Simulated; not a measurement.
AlCr2C:
Space group P6₃/mmc (No. 194); a = 2.823 Å, b = 2.823 Å, c = 12.632 Å, α = 90.00°, β = 90.00°, γ = 120.00°

```
atom  site  symmetry       x       y       z
----  ----  --------  ------  ------  ------
Al      2d      -6m2  0.6667  0.3333  0.2500
Cr      4f       3m.  0.3333  0.6667  0.0845
C       2a      -3m.  0.0000  0.0000  0.0000
```

Relaxed with the unnamed program at the r²SCAN level (PAW). Indices refer to the conventional cell of P6_3/mmc, a = 2.8226 Å, b = 2.8226 Å, c = 12.6316 Å, α = 90.00°, β = 90.00°, γ = 120.00°.

Problem. Simulate the powder diffraction pattern (Co Kα, λ = 1.79026 Å; lines above 1 %) up to 2θ = 90°.

Solution. Simulated powder pattern, Co Kα, λ = 1.79026 Å (kinematic, ideal powder, no thermal factors, no anomalous dispersion; the 30 strongest lines at most, above 1 %, up to 2θ = 90°):

| 2θ (°) | d (Å) | I/Imax (%) | hkl |
|---|---|---|---|
| 16.30 | 6.316 | 33 | (0002) |
| 32.93 | 3.158 | 1.4 | (0004) |
| 42.96 | 2.444 | 19 | (1 0 -1 0) |
| 43.80 | 2.400 | 6.3 | (1 0 -1 1) |
| 50.10 | 2.114 | 100 | (1 0 -1 3) |
| 50.32 | 2.105 | 19 | (0006) |
| 55.17 | 1.933 | 3.1 | (1 0 -1 4) |
| 61.27 | 1.757 | 1.4 | (1 0 -1 5) |
| 68.27 | 1.595 | 16 | (1 0 -1 6) |
| 76.13 | 1.452 | 1.3 | (1 0 -1 7) |
| 78.73 | 1.411 | 18 | (1 1 -2 0) |
| 81.07 | 1.377 | 1.6 | (1 1 -2 2) |

The cell was relaxed with r²SCAN under the symmetry of its start. The run is not spin-polarised.

Potentials: the later of the program's two PAW sets.
